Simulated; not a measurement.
A geometry of AlFe away from equilibrium: step 16 of the relaxation of a generated trial cell of AlFe in the AFLOW prototype AB_hP6_154_a_b (B9, as in HgS). Computed with PBEsol (plane waves to 420 eV, PAW, scalar-relativistic). Γ-centred k-mesh 11×11×5 on the run's cell (coarser than for final values), Fermi–Dirac smearing 0.05 eV.

```xyz
6
Lattice="3.9727 0.0000 0.0000 -1.9864 3.4405 0.0000 0.0000 0.0000 4.9093" Properties=species:S:1:pos:R:3:forces:R:3 pbc="T T T" free_energy=-14922.252 pressure_GPa=6.1
Al     2.6615     0.0000     3.2729   -0.0145    0.0000    0.0000
Al    -1.3308     2.3049     1.6364    0.0072   -0.0125    0.0000
Al     0.6556     1.1355     0.0000    0.0072    0.0125    0.0000
Fe     2.6174     0.0000     0.8182    0.3031    0.0000    0.0000
Fe    -1.3087     2.2668     4.0911   -0.1516    0.2625    0.0000
Fe     0.6776     1.1737     2.4547   -0.1516   -0.2625    0.0000
```

Positions in Å, forces in eV/Å, free energy of the cell in eV (comparable only within this code, potentials and settings). Largest force: 0.30 eV/Å, on Fe4, Fe5, Fe6 (atoms numbered as listed); the geometry lies 0.01 eV/atom above the end of its relaxation.

Spin-polarised start, with parallel moments on Fe.

Spin state reached: ferromagnetic (net 0.34 μB/atom), from parallel starting moments; other spin orders were not run from this start.

The run could not lose the symmetry of its start.
